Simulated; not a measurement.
A relaxed cell of Ti (Im-3m (No. 229)), relaxed on a k-mesh at least as fine as the one used below. Calculation: PBE (plane waves to 420 eV, PAW, scalar-relativistic). Γ-centred k-mesh 7×14×14 on the run's cell (coarser than for final values), Fermi–Dirac smearing 0.05 eV.

```yaml
crystal:
  lattice:
    - [-3.25570, 3.25570, 3.25570]
    - [1.62785, -1.62785, 1.62785]
    - [1.62785, 1.62785, -1.62785]
  atoms:
    - { symbol: Ti, position: [0.00000, 0.00000, 0.00000] }
    - { symbol: Ti, position: [0.50000, 0.00000, 0.00000] }
```

The atoms are displaced along an unstable phonon of this cell by (Å):

```json
[
 {"atom": "Ti1", "ux": "0.000", "uy": "0.106", "uz": "-0.106"},
 {"atom": "Ti2", "ux": "0.000", "uy": "-0.106", "uz": "0.106"}
]
```

Q: What forces (eV/Å) and pressure result?

A: 
```json
[
 {"atom": "Ti1", "Fx": "0.00", "Fy": "0.20", "Fz": "-0.20"},
 {"atom": "Ti2", "Fx": "0.00", "Fy": "-0.20", "Fz": "0.20"}
]
```

Pressure +0.2 GPa.

Q: Estimate the energy cost of the displacement in the harmonic approximation and compare with the calculation.

A: For a harmonic well ΔE = −½ Σ F·u = -0.042 eV a cell, or -21 meV/atom. The calculated energy relative to the undisplaced cell is -0.04 eV/atom, so anharmonic terms matter at this amplitude.

The undisplaced cell is probably no minimum: from this displacement the run went on to P6₃/mmc (No. 194), 0.11 eV/atom below it.

No spin polarisation in the result.
